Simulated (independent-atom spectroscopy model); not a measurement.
X-ray reflectivity of WSe₂ / MgO

Model calculation of the specular X-ray reflectivity by Parratt recursion with Névot-Croce roughness and Henke factors; no beam divergence or background; θ is the grazing angle of incidence, not 2θ. Photon energy 8047.8 eV; layers from the top.

| layer | density (g/cm³) | thickness (nm) | roughness of its top (nm) |
| --- | --- | --- | --- |
| WSe₂ | 9.3 | 28 | 0.37 |
| MgO | 3.58 | substrate | 0.68 |

(θ (°), log₁₀ R): (0.090, -0.01), (0.130, -0.02), (0.170, -0.03), (0.210, -0.03), (0.250, -0.04), (0.290, -0.06), (0.330, -0.08), (0.370, -0.14), (0.410, -0.53), (0.450, -0.77), (0.490, -1.33), (0.530, -1.39), (0.570, -1.39), (0.610, -2.13), (0.650, -1.83), (0.690, -1.82), (0.730, -2.43), (0.770, -2.36), (0.810, -2.15), (0.850, -2.50), (0.890, -2.94), (0.930, -2.54), (0.970, -2.59), (1.010, -3.11), (1.050, -3.07), (1.090, -2.82), (1.130, -3.03), (1.170, -3.50), (1.210, -3.24), (1.250, -3.13), (1.290, -3.43), (1.330, -3.73), (1.370, -3.44), (1.410, -3.44), (1.450, -3.78), (1.490, -3.90), (1.530, -3.67), (1.570, -3.74), (1.610, -4.07), (1.650, -4.07), (1.690, -3.91), (1.730, -4.03), (1.770, -4.31), (1.810, -4.25), (1.850, -4.15), (1.890, -4.29), (1.930, -4.52), (1.970, -4.44), (2.010, -4.39), (2.050, -4.54), (2.090, -4.71), (2.130, -4.64), (2.170, -4.62), (2.210, -4.78), (2.250, -4.90), (2.290, -4.84), (2.330, -4.86), (2.370, -5.00), (2.410, -5.09), (2.450, -5.05)

The reflectivity stays below one half from 0.41° on. Away from its ends the grid shows 13 minima deeper than 0.02 in log₁₀ R, and log₁₀ R is -5.1 at 2.45°. Above the critical angle this step would barely resolve the fastest fringes.
